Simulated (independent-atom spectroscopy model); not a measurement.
**Electron backscattering and penetration of ZnPt**

Material: ZnPt, density 15.023 g/cm³ (from a cell in the Crystallography Open Database). Monte Carlo simulation with 6000 electron tracks, free-atom Dirac elastic cross sections and the Joy-Luo stopping power; no straggling, secondaries or channelling.

Beam tilt 45° from the normal.

| beam (keV) | backscatter coefficient | mean exit energy / beam energy | depth holding 99 % of tracks (nm) | median deposition depth (nm) | radius holding 90 % of exits (nm) |
| --- | --- | --- | --- | --- | --- |
| 2 | 0.49 | 0.73 | 23 | 5.3 | 12 |
| 10 | 0.54 | 0.78 | 210 | 56 | 120 |
| 25 | 0.53 | 0.80 | 870 | 240 | 480 |

Run: 0.93 s of CPU time on 1 thread of Intel(R) Xeon(R) Processor @ 2.60GHz (shared host), peak memory 0.87 GiB.
